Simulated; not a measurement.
Task: Each is relaxed and computed with DFT-PBE with PAW potentials. Which is the only one with a gap?
(A) Si2W, Cmcm (Si on 4c, Si on 4c, W on 4c)
(B) SiC, wurtzite
(C) Si2Mo, Cmcm (Si on 4c, Si on 4c, Mo on 4c)
(D) SiW, P6/mmm (W on 3f, Si on 1a, Si on 2d)

Result: B, SiC, wurtzite. SiC: gap 2.31 eV (indirect); Si2W: metal; Si2Mo: metal; SiW: metal. Constructed cells (a structure type filled with these elements, in neither database checked): Si2W, Cmcm (Si on 4c, Si on 4c, W on 4c); Si2Mo, Cmcm (Si on 4c, Si on 4c, Mo on 4c); SiW, P6/mmm (W on 3f, Si on 1a, Si on 2d). Not the usual ambient phase: Si2W, Cmcm (Si on 4c, Si on 4c, W on 4c); Si2Mo, Cmcm (Si on 4c, Si on 4c, Mo on 4c). All cells were relaxed under the symmetry of their starts (and spin orders); stability against distortions was not tested throughout. Rows with no word on spin ran without spin polarisation. Scalar-relativistic: spin–orbit coupling is off unless named, which matters more the heavier the elements.

Potentials: the later of the program's two PAW sets.
